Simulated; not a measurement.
Molecular dynamics on a 2×2×2 supercell (16 atoms) of TlF (Fm-3m), relaxed with r2SCAN+rVV10. Forces come from PBE in a PAW code: a Nosé-Hoover thermostat at fixed volume, 1700 K, steps of 1 fs. Computed, non-magnetic; the trajectory is short and the cell small, so nothing here is a converged average.

```yaml
crystal:
  lattice:
    - [0.0, 5.5127496308, 5.5130954417]
    - [5.5121372462, 0.0, 5.5130954417]
    - [5.5121372462, 5.5127496308, 0.0]
  atoms:
    - { symbol: Tl, position: [0.0, 0.0, 0.0] }
    - { symbol: F, position: [0.25, 0.25, 0.25] }
    - { symbol: Tl, position: [0.0, 0.0, 0.5] }
    - { symbol: F, position: [0.25, 0.25, 0.75] }
    - { symbol: Tl, position: [0.0, 0.5, 0.0] }
    - { symbol: F, position: [0.25, 0.75, 0.25] }
    - { symbol: Tl, position: [0.0, 0.5, 0.5] }
    - { symbol: F, position: [0.25, 0.75, 0.75] }
    - { symbol: Tl, position: [0.5, 0.0, 0.0] }
    - { symbol: F, position: [0.75, 0.25, 0.25] }
    - { symbol: Tl, position: [0.5, 0.0, 0.5] }
    - { symbol: F, position: [0.75, 0.25, 0.75] }
    - { symbol: Tl, position: [0.5, 0.5, 0.0] }
    - { symbol: F, position: [0.75, 0.75, 0.25] }
    - { symbol: Tl, position: [0.5, 0.5, 0.5] }
    - { symbol: F, position: [0.75, 0.75, 0.75] }
kpoints:
  mp_grid: { grid: [2, 2, 2] }
hamiltonian:
  xc: pbe
scf:
  occupations: { method: fermi_dirac, width: 0.146 }
md:
  ensemble: nvt_nose_hoover
  temperature: 1700
  timestep: 1.0
  n_steps: 40
  initial_velocities: maxwell_boltzmann
  seed: 2365
```

Command: `dft run input.yaml --threads 4 --pin off --max-ram 3686MiB --backend cpu --events-out ev --progress --plain --runs-dir out`. It took 100 s on 4 threads of Arm Neoverse V2 (shared host), load about 0.5 per core; peak host memory 1.2 GiB.

```
step  t (fs)  T (K)  free energy F from step 0 (meV/atom)  kinetic energy (meV/atom)  largest force (eV/Å)
   0       0   1700                                   0.0                      206.0                  0.00
   1       1   1700                                   0.1                      206.0                  0.04
   2       2   1698                                   0.2                      205.8                  0.07
   3       3   1696                                   0.5                      205.5                  0.11
   4       4   1693                                   0.9                      205.1                  0.15
   5       5   1689                                   1.4                      204.6                  0.18
   6       6   1684                                   2.0                      204.0                  0.22
   7       7   1678                                   2.7                      203.3                  0.26
   8       8   1671                                   3.5                      202.5                  0.29
   9       9   1664                                   4.4                      201.6                  0.33
  10      10   1655                                   5.4                      200.6                  0.36
  11      11   1646                                   6.5                      199.5                  0.40
  12      12   1636                                   7.7                      198.3                  0.43
  13      13   1626                                   9.0                      197.0                  0.47
  14      14   1615                                  10.4                      195.6                  0.50
  15      15   1603                                  11.8                      194.2                  0.53
  16      16   1590                                  13.4                      192.7                  0.56
  17      17   1577                                  15.0                      191.1                  0.59
  18      18   1564                                  16.6                      189.5                  0.62
  19      19   1550                                  18.3                      187.8                  0.65
  20      20   1535                                  20.1                      186.1                  0.67
  21      21   1521                                  21.9                      184.3                  0.70
  22      22   1506                                  23.7                      182.5                  0.72
  23      23   1491                                  25.5                      180.7                  0.75
  24      24   1476                                  27.4                      178.9                  0.78
  25      25   1461                                  29.3                      177.1                  0.82
  26      26   1446                                  31.1                      175.3                  0.85
  27      27   1432                                  32.9                      173.5                  0.88
  28      28   1417                                  34.7                      171.7                  0.91
  29      29   1403                                  36.5                      170.0                  0.94
  30      30   1390                                  38.2                      168.4                  0.97
  31      31   1377                                  39.9                      166.8                  1.00
  32      32   1364                                  41.4                      165.3                  1.02
  33      33   1353                                  42.9                      163.9                  1.05
  34      34   1342                                  44.4                      162.6                  1.07
  35      35   1332                                  45.7                      161.4                  1.10
  36      36   1323                                  46.9                      160.3                  1.13
  37      37   1314                                  48.0                      159.3                  1.17
  38      38   1307                                  49.0                      158.4                  1.20
  39      39   1301                                  49.8                      157.7                  1.23
  40      40   1297                                  50.5                      157.1                  1.25
```

The temperature goes from 1700 K to 1297 K in 40 fs. The thermostat hasn't had time to restore it. 

Positions (Å) and forces (eV/Å) at step 40:
```
Tl   0.261   0.053  -0.127    -0.324  -0.235   0.059
F    2.594   2.676   2.754    -0.380  -0.087  -0.742
Tl   2.713   2.882   0.039    -0.071  -0.233   0.193
F    5.510   5.363   2.585     0.216   0.419  -0.214
Tl   2.736  -0.077   2.950     0.040  -0.011  -1.254
F    5.375   2.673   5.617     0.270  -0.057   0.417
Tl   5.397   2.888   2.842     0.013  -0.467  -0.151
F    8.692   5.426   5.225    -0.278   0.262   0.973
Tl  -0.115   2.696   2.935     0.080   0.217  -0.294
F    2.653   5.803   5.466     0.938  -0.023   0.007
Tl   2.772   5.537   2.755    -0.090  -0.044  -0.036
F    5.423   8.022   5.674    -0.224   0.214   0.015
Tl   2.825   2.581   5.386    -0.006   0.373  -0.439
F    5.725   5.391   7.960    -0.190  -0.156  -0.025
Tl   5.487   5.556   5.383    -0.134  -0.225   0.377
F    7.833   8.056   7.633     0.141   0.053   1.114
```
